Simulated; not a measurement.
PtS in space group P4_2/mmc (No. 131; Pt on 2c, S on 2e) at seven volumes, the unnamed program at the HSE06 level (PAW), shape and atoms relaxed at each. One row is withheld.

| V (Å³/atom) | P (GPa) | gap on the k-mesh (eV) |
|---|---|---|
| 16.962 | 15.66 | 1.67 |
| 17.521 | 9.65 | 1.86 |
| 18.081 | 4.45 | 1.90 |
| 18.640 | -0.01 | 1.82 |
| 19.199 | -3.82 | 1.73 |
| 19.758 | ? | ? |
| 20.317 | -9.82 | 1.56 |

Q: Fit the shown pressures and predict the withheld one.

A: P = (3/2)B₀(x^(7/2) − x^(5/2))[1 + (3/4)(B′ − 4)(x − 1)] with x = (V₀/V)^(2/3). Least squares on the six rows gives V₀ = 18.641 Å³/atom, B₀ = 137 GPa, B′ = 4.15. At V = 19.758, x = 0.9619 and P = -7.07 GPa. The run itself gave -7.07 GPa.

Q: Do the same for the gap.

A: A parabola in y = ln(V/V₀) gives E_g = 1.84 + (-1.2)y + (-28)y² eV; at y = 0.0582 that is 1.68 eV. The run gave 1.64 eV, so a single parabola does not describe the gap well; the edges may move to other bands or points.

This is the structure of the mineral cooperite, the ambient form of PtS; the cell was built from the structure type and relaxed, not taken from a measurement. The HSE06 relaxation kept the symmetry of its start; whether a distortion lowers the energy is not shown. No spin polarisation was allowed. Spin–orbit coupling is left out wherever it is not named.

Potentials: the later of the program's two PAW sets.
